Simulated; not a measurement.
Input file for the unnamed code:

Unnamed-code input:
```yaml
crystal:
  lattice:
    - [1.5390900129, -2.2196034529, 0.0]
    - [1.5390900129, 2.2196034529, 0.0]
    - [0.0, 0.0, 4.2735438461]
  atoms:
    - { symbol: V, position: [0.0, 0.0, 0.0] }
    - { symbol: W, position: [0.5, 0.5, 0.5] }
kpoints:
  mp_grid: { grid: [16, 16, 10] }
hamiltonian:
  xc: r2scan
  pseudopotentials: { kind: paw }
scf:
  occupations: { method: gaussian, width: 0.1 }
relax:
  f_tol: 0.01
  max_steps: 60
  cell: { stress_tol: 0.015 }
output: { eigenvalues: true }
```

Output (shortened):

```
Relaxation: its limit of steps is 60 (relax.max_steps)
Pseudopotentials: kind: paw
Pseudopotential: V, paw, valence charge 13
Pseudopotential: W, paw, valence charge 14
Functional definition: r2SCAN
Crystal: 2 atoms, lattice volume = 29.198 Å³
Basis set: ecut = 500 eV, 743 PW (Γ), exchange–correlation on 80×80×128 points (64 copies of the dense FFT grid, shifted against one another)
Bands: 18, of which v1, the nominal top of the filled ones, is band 14 counted from 1 (13 counted from 0)
Symmetry: 8 space group operations
Space group: Cmmm (ITA 65), of the structure as read, at distance tolerance 3.1e-5 Å
k-points: 438 of 2560
PAW frozen core: V, regenerated for the run's functional
PAW frozen core: W, regenerated for the run's functional
Initial wavefunctions: pseudopotential atomic-orbital guess
Eigensolver: davidson
Functional: x = r2scan, c = r2scan; τ floored in thin density (d = 2e-4 eV/Å³)
all-band conjugate gradients solve this SCF's bands
the search or the solves at the SCF's close seem to have found levels that the self-consistency loop had missed (the run counts 4) …
SCF 1 converged in 7 iterations: F = -13314.510885 eV  dr2 = 9.93e-8
relax step   1: F+E_penalty+E_count = -13314.51088489 eV  Δ(F+E_penalty+E_count) = +0.000e0 eV  max|allowed force component| = 0.0 eV/Å  Δτ_max = 0.0000 Å  P = -0.172 GPa  Ω = 29.198 Å³  (7 SCF iters, dr2 threshold 1.00e-7 eV, accepted)
density extrapolation: transplant  |δρ|_rms = 5.018e-2 e/Å³  SAD shift = 3.451e-3 e/Å³
Crystal: 2 atoms, lattice volume = 29.163 Å³
Initial density: handed on by an earlier stage of this run
Initial wavefunctions: those handed on with the density
SCF 2 converged in 5 iterations: F = -13314.510999 eV  dr2 = 6.18e-8
relax step   2: F+E_penalty+E_count = -13314.51099919 eV  Δ(F+E_penalty+E_count) = -1.143e-4 eV  max|allowed force component| = 0.0 eV/Å  Δτ_max = 0.0000 Å  P = +0.135 GPa  Ω = 29.163 Å³  energy of the carried Pulay correction = +1.673e-5 eV  (5 SCF iters, …
density extrapolation: transplant  |δρ|_rms = 5.023e-2 e/Å³  SAD shift = 2.216e-3 e/Å³
Crystal: 2 atoms, lattice volume = 29.192 Å³
SCF 3 converged in 5 iterations: F = -13314.511011 eV  dr2 = 8.47e-8
relax step   3: F+E_penalty+E_count = -13314.51101058 eV  Δ(F+E_penalty+E_count) = -1.139e-5 eV  max|allowed force component| = 0.0 eV/Å  Δτ_max = 0.0000 Å  P = -0.127 GPa  Ω = 29.192 Å³  energy of the carried Pulay correction = +3.172e-6 eV  (5 SCF iters, …
density extrapolation: transplant  |δρ|_rms = 5.026e-2 e/Å³  SAD shift = 8.872e-4 e/Å³
Crystal: 2 atoms, lattice volume = 29.177 Å³
SCF 4 converged in 4 iterations: F = -13314.511025 eV  dr2 = 4.57e-8
relax step   4: F+E_penalty+E_count = -13314.51102509 eV  Δ(F+E_penalty+E_count) = -1.451e-5 eV  max|allowed force component| = 0.0 eV/Å  Δτ_max = 0.0000 Å  P = +0.015 GPa  Ω = 29.177 Å³  energy of the carried Pulay correction = +1.029e-5 eV  (4 SCF iters, …
density extrapolation: transplant  |δρ|_rms = 5.026e-2 e/Å³  SAD shift = 1.521e-4 e/Å³
Crystal: 2 atoms, lattice volume = 29.178 Å³
SCF 5 converged in 4 iterations: F = -13314.511025 eV  dr2 = 1.49e-9
relax step   5: F+E_penalty+E_count = -13314.51102459 eV  Δ(F+E_penalty+E_count) = +4.993e-7 eV  max|allowed force component| = 0.0 eV/Å  Δτ_max = 0.0000 Å  P =  0.000 GPa  Ω = 29.178 Å³  energy of the carried Pulay correction = +9.575e-6 eV  (4 SCF iters, …
Crystal: 2 atoms, lattice volume = 29.178 Å³
Initial wavefunctions: pseudopotential atomic-orbital guess (no wavefunctions were taken with the density)
SCF 6 converged in 6 iterations: F = -13314.511017 eV  dr2 = 5.54e-13
relax step   6: F+E_penalty+E_count = -13314.51101655 eV  Δ(F+E_penalty+E_count) = +8.044e-6 eV  max|allowed force component| = 0.0 eV/Å  Δτ_max = 0.0000 Å  P =  0.000 GPa  Ω = 29.178 Å³  stress off target by 2.83e-3 GPa  SCF on the basis re-selected at this …
SCF converged after 6 iterations
Free energy (F): -13314.511017 eV
Harris-Foulkes:  -13314.511017 eV  (|F-HF|=3.64e-12)
Internal energy: -13314.502076 eV  (E = F + TS)
E sigma→0 (E₀):  -13314.506546 eV
Entropy (-TS):   -0.008940 eV (-4.470 meV/atom)
Fermi energy:    19.448257 eV
--- Per-component energies (eV) ---
  E_band       = -250.228935
  E_kinetic    = 787.735443
  E_local      = -1489.036037  (includes V_loc(G=0)·N_el)
  E_nonlocal   = -44.562349
  E_hartree    = 625.971215
  E_xc         = -376.071184
  E_vxc        = -444.956056  (∫ρ·V_xc dr)
  E_paw        = -9714.168430  (= ΣΔE_a)
  E_vpaw       = -337.227694  (= ΣTr[D̂ρ^β])
  E_aug_tail   = 0.000134  (compensation charges beyond the density's cutoff)
  E_vtau       = 25.875184  (kinetic-family band-sum trace: ∫τ·v_τ [+ j·A + Jᵃ·Aᵃ] dr)
  E_ewald      = -3103.517139
  E_core_change = -0.853730  (= ΣΔE_core)
  E_smearing   = -0.008940  (= −TS)
  E_closure    =  0.000000  (closes the sum)
  Σ components = -13314.511017   (vs F -13314.511017, Δ=0.00e0)
--- Forces (eV/Å), atoms counted from 1 ---
  atom   1  V      0.00000000     0.00000000     0.00000000
  atom   2  W      0.00000000     0.00000000     0.00000000
  max |Σ_I F_I| component: 0.0 eV/Å
--- Stress (GPa, compression-positive) ---
       -0.002831       0.000000       0.000000
        0.000000       0.002131       0.000000
        0.000000       0.000000      -0.000658
  P = ⅓ Tr σ = -0.0005 GPa (-0.005 kbar)
  The stress holds the Pulay correction. Without it, at fixed plane waves, as pw.x and ABINIT print it: P = -0.0734 GPa
  The stress includes an estimate of the error left by incomplete SCF convergence (largest component 0.0000 GPa).
--- Band table (eV; the first three rows and the last of 438) ---
  k-point 0: bands = ["-55.6725", "-46.8832", "-20.0947", "-19.4455", "-19.2616", "-18.8292", "-18.7671", "-18.6118", "10.9409", "14.7565", "17.1398", "19.1378", "19.4185", "19.8594", "21.2301", "21.8147", "21.9020", "22.7408"]
  k-point 1: bands = ["-55.6724", "-46.8834", "-20.0667", "-19.4392", "-19.2616", "-18.8612", "-18.7740", "-18.6118", "11.0485", "14.7861", "17.1751", "19.2403", "19.4285", "19.8020", "20.8728", "21.8390", "21.8918", "22.6548"]
  k-point 2: bands = ["-55.6723", "-46.8840", "-19.9854", "-19.4223", "-19.2616", "-18.9529", "-18.7927", "-18.6118", "11.3544", "14.8531", "17.2749", "19.4327", "19.5427", "19.6452", "20.1578", "21.7161", "21.8655", "22.4485"]
  k-point 437: bands = ["-55.5175", "-46.7767", "-19.9560", "-19.8173", "-19.5876", "-19.4967", "-19.3703", "-19.1183", "14.9103", "16.0564", "17.3541", "17.8512", "19.7007", "19.9935", "20.6524", "20.9714", "22.9615", "26.3410"]
  band table: 18 of 18 bands, residual norms ≤ 1.0e-3 eV
--- Relaxed structure (5 steps of the walk, 5 accepted, 1 SCFs on fresh bases) ---
  F+E_penalty+E_count = -13314.51101655 eV   max|allowed force component| = 0.0 eV/Å   (the final SCF, on the basis selected at the relaxed cell)
to start a new deck from the relaxed geometry:
  cell:  # Å, volume = 29.1782 Å³
    - [1.539535116192839, -2.222724808999409, 0.0]
    - [1.539535116192839, 2.222724808999409, 0.0]
    - [0.0, 0.0, 4.263368483931389]
  atoms:
    - { symbol: V, position: [0.0, 0.0, 0.0] }
    - { symbol: W, position: [0.49999999999999994, 0.49999999999999994, 0.5] }
```

Cost: about 80 core-seconds (a rough figure) on shared cores.

The first step of the workflow began from a Materials Project structure, measured or hypothetical; the Crystallography Open Database copy checked does not list it. With V and W taken as one species the cell has the higher symmetry Im-3m, so it may be an ordered model of a mixed-site phase. Whether it is the stable phase at ambient conditions was not checked. Symmetry was held in the r²SCAN relaxation; its stability against distortions is not shown here. The run is not spin-polarised. Scalar-relativistic: spin–orbit coupling is off unless named, which matters more the heavier the elements.

Potentials: the later of the program's two PAW sets.

The unnamed code is a plane-wave DFT program.
